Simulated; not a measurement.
# Fe5Pt and its competing phases

Computed with DFT PBE, scalar-relativistic, plane waves, PAW. Settings: cutoff 420 eV, Γ-centred meshes spaced at most about 0.3 Å⁻¹, and about 0.25 Å⁻¹ or finer for metals (2π included), Gaussian smearing. Spin is collinear.

Formation energies are uncorrected and refer to the elements' standard structures at the same level.

These are static total energies at zero pressure. These runs have no spin–orbit coupling, which can matter for Pt. Another magnetic order may lie lower.

The competitors are the elements and 4 reference phases of this chemical system (from databases or known types: Fe2Pt, Fe3Pt, FePt, FePt3), relaxed at the same level; other known phases may be missing.

The candidate was reached from: Fe and Pt ordered on fcc sites.

```cif
data_structure
_symmetry_space_group_name_H-M 'P 1'
_symmetry_Int_Tables_number 1
_cell_length_a 2.6863
_cell_length_b 2.6863
_cell_length_c 12.3441
_cell_angle_alpha 90.000
_cell_angle_beta 90.000
_cell_angle_gamma 120.000
_cell_volume 77.14
loop_
_atom_site_label
_atom_site_type_symbol
_atom_site_fract_x
_atom_site_fract_y
_atom_site_fract_z
_atom_site_occupancy
Fe1 Fe 0.33333 0.66667 0.82139 1
Fe2 Fe 0.66667 0.33333 0.65890 1
Fe3 Fe 0.00000 0.00000 0.50000 1
Fe4 Fe 0.33333 0.66667 0.34110 1
Fe5 Fe 0.66667 0.33333 0.17861 1
Pt1 Pt 0.00000 0.00000 0.00000 1
```

**Question.** Where does it stand against these competitors?

**Answer.** Not stable. Its formation energy is 0.080 eV/atom. The lowest competing mixture at this composition is this:

| phase | space group | source | share of atoms | ΔE_f (eV/atom) |
| --- | --- | --- | --- | --- |
| Fe | - | element | 0.6667 | -0.0018 |
| FePt | P4/mmm (No. 123) | COD | 0.3333 | -0.229 |

The lowest database cell of Fe (-0.0018) lies slightly below the reference, hence the non-zero entry.

The mixture lies at -0.078 eV/atom, and the candidate lies 158 meV/atom above it (157 meV/atom from unrounded values). The candidate matches no cell in the subsets of the Crystallography Open Database and the Materials Project at hand. It is metastable at best. Whether it is a true minimum wasn't tested by phonons. It carries parallel moments up to 2.7 μB.
